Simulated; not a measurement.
AgW in space group Pmma (No. 51; W on 2e, Ag on 2f) at seven volumes, PBEsol (plane waves, PAW), shape and atoms relaxed at each. One row is withheld.

```json
[
 {"V (Å³/atom)": "14.524", "P (GPa)": "24.94"},
 {"V (Å³/atom)": "15.003", "P (GPa)": "15.08"},
 {"V (Å³/atom)": "15.482", "P (GPa)": "6.85"},
 {"V (Å³/atom)": "15.961", "P (GPa)": "0.00"},
 {"V (Å³/atom)": "16.439", "P (GPa)": "-5.66"},
 {"V (Å³/atom)": "16.918", "P (GPa)": "-10.30"},
 {"V (Å³/atom)": "17.397", "P (GPa)": "?"}
]
```

**Question.** Fit the shown pressures and predict the withheld one.

**Answer.** Third-order Birch–Murnaghan: P = (3/2)B₀(x^(7/2) − x^(5/2))[1 + (3/4)(B′ − 4)(x − 1)] with x = (V₀/V)^(2/3). Least squares on the six rows gives V₀ = 15.962 Å³/atom, B₀ = 206.6 GPa, B′ = 5.21. At V = 17.397, x = 0.9442 and P = -14.22 GPa. The run itself gave -14.07 GPa.

The start of the workflow was typed in or built on a structure type; neither database checked (COD, Materials Project) lists it. Whether it is the stable phase at ambient conditions was not checked. The PBEsol relaxation kept the symmetry of its start. At this level the phase is dynamically unstable (imaginary phonons). The run is not spin-polarised. Its formation energy is positive at this level, so the cell may be metastable or incomplete. Spin–orbit coupling is left out wherever it is not named.

Potentials: the earlier of the program's two PAW sets. The files were generated under PBE; for other functionals the program regenerates the frozen cores, and for LDA and PBEsol the local potential too.
